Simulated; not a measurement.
Input file for the program:

Input:
```yaml
crystal:
  lattice:
    - [2.7540845854, 0.0, 0.0]
    - [-1.3770422927, 2.3851072151, 0.0]
    - [0.0, 0.0, 4.3467398507]
  atoms:
    - { symbol: Os, position: [0.3333333333, 0.6666666667, 0.75] }
    - { symbol: Os, position: [0.6666666667, 0.3333333333, 0.25] }
kpoints:
  mp_grid: { grid: [17, 17, 10] }
  band_path:
    path:
      - [[0.0, 0.0, 0.0], [0.5, 0.0, 0.0], [0.3333333333, 0.3333333333, 0.0], [0.0, 0.0, 0.0], [0.0, 0.0, 0.5], [0.5, 0.0, 0.5], [0.3333333333, 0.3333333333, 0.5], [0.0, 0.0, 0.5]]  # Γ-M-K-Γ-A-L-H-A
      - [[0.5, 0.0, 0.5], [0.5, 0.0, 0.0]]  # L-M
      - [[0.3333333333, 0.3333333333, 0.5], [0.3333333333, 0.3333333333, 0.0]]  # H-K
    npoints: 12
basis: { xc_grid: 2 }
hamiltonian:
  xc: pbe
  pseudopotentials: { kind: paw }
scf:
  n_extra_bands: 8
  convergence: { dr2_threshold: 0.0000000001 }
  occupations: { method: gaussian, width: 0.1 }
checkpoint: { write: metal.run }
output:
  forces: true
  stress: true
  eigenvalues: true
  cutoff_correction: 700 eV
  dos:
    e_range: [-15.0, 12.0]
    de: 0.05
    nscf_kmesh: { grid: [26, 26, 14] }
    projected: { site_lists: { cell: [Os] } }
```

Output (shortened):

```
Pseudopotential: Os, paw, valence charge 16
Functional definition: PBE
Crystal: 2 atoms, lattice volume = 28.553 Å³
Basis set: ecut = 420 eV, 573 PW (Γ), exchange–correlation on 40×40×60 points (8 copies of the dense FFT grid, shifted against one another)
Bands: 24, of which v1, the nominal top of the filled ones, is band 16 counted from 1 (15 counted from 0)
Symmetry: 24 space group operations
Space group: P63/mmc (ITA 194), of the structure as read, at distance tolerance 3.1e-5 Å
k-points: 198 of 2890
SCF iter   1: F=—  HF=-22769.092214 eV  |F-HF|=—  |Δ(HF+E_count)|=         —  Δρ=9.43e-3  dr2=9.71e-3  ethr=1.77e-3  ⟨swp⟩=5.0  Hψ=21196  notcnv=0  defer=63
preconditioner: auto → none
SCF iter   2: F=—  HF=-22769.094769 eV  |F-HF|=—  |Δ(HF+E_count)|=   2.55e-3  Δρ=5.55e-3  dr2=3.42e-3  ethr=3.03e-5  ⟨swp⟩=1.0  Hψ=6343  notcnv=0  defer=75
SCF iter   3: F=—  HF=-22769.096101 eV  |F-HF|=—  |Δ(HF+E_count)|=   1.33e-3  Δρ=2.29e-4  dr2=6.25e-6  ethr=1.07e-5  ⟨swp⟩=2.0  Hψ=5762  notcnv=0  defer=75
SCF iter   4: F=—  HF=-22769.096123 eV  |F-HF|=—  |Δ(HF+E_count)|=   2.22e-5  Δρ=4.41e-5  dr2=2.14e-7  ethr=1.95e-8  ⟨swp⟩=2.4  Hψ=6613  notcnv=0  defer=75
SCF iter   5: F=—  HF=-22769.096122 eV  |F-HF|=—  |Δ(HF+E_count)|=   9.08e-7  Δρ=3.58e-6  dr2=1.25e-9  ethr=6.70e-10  ⟨swp⟩=2.2  Hψ=6632  notcnv=0  defer=75
SCF iter   6: F=-22769.096122 eV  HF=-22769.096122 eV  |F-HF|=1.46e-11  |Δ(HF+E_count)|=  7.57e-10  Δρ=5.64e-7  dr2=3.98e-11  ethr=1.00e-12  ⟨swp⟩=7.8  Hψ=19126  notcnv=0
SCF 1 converged in 6 iterations: F = -22769.096122 eV  dr2 = 3.98e-11
NSCF: frozen V_eff on 111 k-points
NSCF: frozen V_eff on 560 k-points
SCF converged after 6 iterations
Free energy (F): -22769.096122 eV
Harris-Foulkes:  -22769.096122 eV  (|F-HF|=1.46e-11)
Internal energy: -22769.088973 eV  (E = F + TS)
E sigma→0 (E₀):  -22769.092548 eV
Entropy (-TS):   -0.007150 eV (-3.575 meV/atom)
Estimated correction to a cutoff of 700 eV: -0.005575 eV
Fermi energy:    25.441078 eV
--- Per-component energies (eV) ---
  E_band       = -147.907778
  E_kinetic    = 1122.903006
  E_local      = -1606.300586  (includes V_loc(G=0)·N_el)
  E_nonlocal   = -4.128132
  E_hartree    = 663.173183
  E_xc         = -533.353101
  E_vxc        = -568.048470  (∫ρ·V_xc dr)
  E_paw        = -18023.383414  (= ΣΔE_a)
  E_vpaw       = -418.679842  (= ΣTr[D̂ρ^β])
  E_aug_tail   = -0.000190  (compensation charges beyond the density's cutoff)
  E_ewald      = -4387.999739
  E_smearing   = -0.007150  (= −TS)
  E_closure    =  0.000000  (closes the sum)
  Σ components = -22769.096122   (vs F -22769.096122, Δ=0.00e0)
  [band-id]    e_kinetic+e_local+e_nonlocal+2·e_hartree+e_vxc+e_vpaw+e_augmentation_tail = -147.907848   (vs E_band -147.907778, Δ=-6.96e-5)
--- Forces (eV/Å), atoms counted from 1 ---
  atom   1  Os     0.00000000     0.00000000     0.00000000
  atom   2  Os     0.00000000     0.00000000     0.00000000
  max |Σ_I F_I| component: 1.85e-17 eV/Å
--- Stress (GPa, compression-positive) ---
       -0.002905       0.000000       0.000000
        0.000000      -0.002905       0.000000
        0.000000       0.000000      -0.002571
  P = ⅓ Tr σ = -0.0028 GPa (-0.028 kbar)
--- Band table (eV; the first three rows and the last of 198) ---
  k-point 0: bands = ["-61.1942", "-61.0875", "-21.1608", "-20.2925", "-20.2925", "-20.1246", "-20.1246", "-20.0667", "14.6147", "17.7720", "22.4152", "22.4152", "22.6797", "23.2340", "23.2340", "23.8618", "23.8618", "25.4092", "27.0331", "27.0331", …
  k-point 1: bands = ["-61.1916", "-61.0902", "-21.1355", "-20.2884", "-20.2884", "-20.1287", "-20.1287", "-20.0950", "14.7380", "17.7873", "22.3357", "22.3357", "22.6079", "23.1531", "23.1531", "24.0504", "24.0504", "24.9987", "27.0500", "27.0500", …
  k-point 2: bands = ["-61.1840", "-61.0978", "-21.0616", "-20.2766", "-20.2766", "-20.1769", "-20.1407", "-20.1407", "15.0968", "17.8104", "22.1957", "22.1957", "22.4128", "22.9435", "22.9435", "24.0472", "24.5077", "24.5077", "27.0566", "27.0566", …
  k-point 197: bands = ["-61.0821", "-61.0821", "-20.9465", "-20.9465", "-20.6799", "-20.6799", "-20.2640", "-20.2640", "19.5967", "19.5967", "20.6329", "20.6329", "22.0155", "22.0155", "24.0854", "24.0854", "27.0133", "27.0133", "33.1992", "33.1992", …
```

Cost: roughly 40 core-seconds on shared cores.

Space group P6_3/mmc (hcp (Mg type)). Symmetry was held in the PBE relaxation. The run is not spin-polarised. Spin–orbit coupling is left out wherever it is not named.

Potentials: the later of the program's two PAW sets.

The program is a plane-wave DFT code.
